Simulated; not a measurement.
Level of theory: DFT, PBEsol, scalar-relativistic, collinear spin; plane waves to 420 eV with PAW datasets, Γ-centred 8×8×10 mesh, 0.05 eV Gaussian smearing; PAW files: the program's generated set soft_2.

The calculation on XRhGe, where X is one element, gave:

| Item | Value |
| --- | --- |
| Space group | P-6m2 (No. 187) |
| Conventional cell | a = 4.354 Å, b = 4.354 Å, c = 3.369 Å, α = 90.00°, β = 90.00°, γ = 120.00° |
| Volume | 18.44 Å³/atom |
| Band gap | zero (metallic) |
| Density of states at the Fermi level | 0.57 states/(eV·atom) |
| Magnetic state | non-magnetic (the starting moments died out) |
| Site spin moments | none |
| f electrons (orthogonalised atomic orbitals) | X 1.71 |
| Formation energy from the elements (0 K, uncorrected) | -0.83 eV/atom |

Sites: X on 1a, Rh on 1f, Ge on 1d.

Question: Which element is X?
A. Fr
B. Bi
C. Pa
D. Th

Answer: C. X is Pa, so the compound is PaRhGe.

The start was a prototype's sites filled with these elements, not a measured cell.

Spin–orbit coupling, which matters for such heavy elements, is left out. The starting moments died out; a magnetic state reached from other starts isn't excluded.

A run of the calculation behind this (3 atoms in its input, 2 SCF iterations) took 41 s (wall time) on 4 threads of Arm Neoverse V1. Command: `dft run input.yaml --threads 4 --pin off --max-ram 4096MiB --backend cpu --events-out ev --progress --plain --runs-dir out`. The host was shared, and the program was a development build.
